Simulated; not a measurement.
The calculation used an electronic-structure code, DFT PBE, scalar-relativistic, plane waves, PAW. All cells share a 420 eV cutoff and Γ-centred k meshes spaced about 0.3 Å⁻¹ or finer (0.25 for metals, 2π included). No spin polarisation.

A search for HPbNO4 relaxed 20 candidates briefly (structure types from databases with the species swapped and cells proposed by chemical analogy, of up to 14 atoms) and refined the best few, then tested the leader with random kicks and phonons.

Energies over the elements count from the elements' standard structures at the same level (H₂, N₂, O₂ as molecules), with no fitted energy shifts.

Task: What is the best cell found for HPbNO4?

Result: Space group P2_1 (No. 4), monoclinic, a = 6.427 Å, b = 4.120 Å, c = 8.343 Å, β = 112.2°. H has 1 O at 0.99 Å; Pb has 3 O at 2.40–2.50 Å, 2 O at 2.69–2.79 Å, 2 H at 2.84–2.94 Å and 1 O at 2.95 Å; N is surrounded by 3 O at 1.25–1.29 Å; O on its first site has 1 H at 0.99 Å and 3 Pb at 2.40–2.50 Å; O on its second site is surrounded by 1 N at 1.25 Å; 2 more sites not described. It came from a cell proposed by chemical analogy (P2_1/m), after a further fall when its atoms were moved at random. Its energy over the elements is −0.782 eV/atom, and it has a gap of 3.30 eV on the mesh. Its phonons show no mode under −5 cm⁻¹ on the q points computed, but dip to 77i cm⁻¹ between them, so its stability is open. With its atoms moved at random it came back.

```cif
data_structure
_symmetry_space_group_name_H-M 'P2_1'
_symmetry_Int_Tables_number 4
_cell_length_a 6.4274
_cell_length_b 4.1204
_cell_length_c 8.3429
_cell_angle_alpha 90.000
_cell_angle_beta 112.226
_cell_angle_gamma 90.000
_cell_volume 204.53
loop_
_atom_site_label
_atom_site_type_symbol
_atom_site_symmetry_multiplicity
_atom_site_Wyckoff_symbol
_atom_site_fract_x
_atom_site_fract_y
_atom_site_fract_z
_atom_site_occupancy
H1 H 2 a 0.20676 0.09635 0.98854 1
Pb1 Pb 2 a 0.51593 0.60545 0.20729 1
N1 N 2 a 0.90724 0.36591 0.70734 1
O1 O 2 a 0.37240 0.09171 0.04373 1
O2 O 2 a 0.08578 0.46208 0.69501 1
O3 O 2 a 0.71885 0.46517 0.60605 1
O4 O 2 a 0.91564 0.16282 0.82676 1
```

It is the lowest that this search found, not a proven ground state; larger cells weren't tried, and a mixture of other phases may lie lower. No dispersion correction is applied, so the spacing and binding between layers, chains or molecules are poorly described. These runs have no spin–orbit coupling, which can matter for Pb. Kohn–Sham gaps at this level usually fall short of measured ones. The missing spin–orbit coupling can work the other way here. With hydrogen, zero-point motion can shift formation energies by some tens of meV/atom. The runs of the search kept here took about 470 CPU minutes on Intel(R) Xeon(R) Platinum 8375C CPU @ 2.90GHz (Ice Lake), a shared host. Some candidate types were left out of the draw beforehand, so a known form may be missing.
